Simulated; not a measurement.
Input:

SrTe:
```cif
data_Sr4Te4
_chemical_formula_sum 'Sr4 Te4'
_space_group_name_H-M_alt 'Fm-3m'
_space_group_IT_number 225
_space_group_name_Hall '-F 4 2 3'
_cell_length_a 6.52576
_cell_length_b 6.52576
_cell_length_c 6.52576
_cell_angle_alpha 90.000
_cell_angle_beta 90.000
_cell_angle_gamma 90.000
loop_
_atom_site_label
_atom_site_type_symbol
_atom_site_symmetry_multiplicity
_atom_site_Wyckoff_symbol
_atom_site_fract_x
_atom_site_fract_y
_atom_site_fract_z
_atom_site_occupancy
Sr1 Sr 4 a 0.00000 0.00000 0.00000 1
Te1 Te 4 b 0.50000 0.50000 0.50000 1
```
(The calculation used a cell of 2 atoms; values per cell refer to that cell.)

This is the LDA-relaxed structure.

Problem. All from LDA in a plane-wave PAW code, unless another level is named. Predict the hole effective mass, band 1 of 3 at the edge.

Solution. 0.81 along [100], 0.81 along [110], 0.54 along [111] (mₑ).

Problem. Predict the weight of the conduction-edge state by species (Voronoi cells).

Solution. Sr 62 %, Te 38 %.

Problem. Next, the weight of the valence-edge state by species (Voronoi cells)?

Solution. Te 90 %, Sr 10 %.

The LDA relaxation kept the symmetry of its start. Scalar-relativistic: spin–orbit coupling is off unless named, which matters more the heavier the elements.

Potentials: the later of the program's two PAW sets.

Edges and masses are those of Kohn–Sham bands, whose gap is no quasiparticle gap.
